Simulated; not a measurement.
LuIr₂ (cubic Laves (MgCu2 type), space group No. 227) is relaxed with the unnamed program at the PBE level (PAW). What lattice parameters of the conventional cell result?

a = 7.515 Å.

Space group Fd-3m (cubic Laves (MgCu2 type)). The workflow started from an entry of the Crystallography Open Database (COD). Whether it is the stable phase at ambient conditions was not checked. The PBE relaxation kept the symmetry of its start; whether a distortion lowers the energy is not shown. No spin polarisation was allowed. Spin–orbit coupling is left out wherever it is not named.

Potentials: the later of the program's two PAW sets.
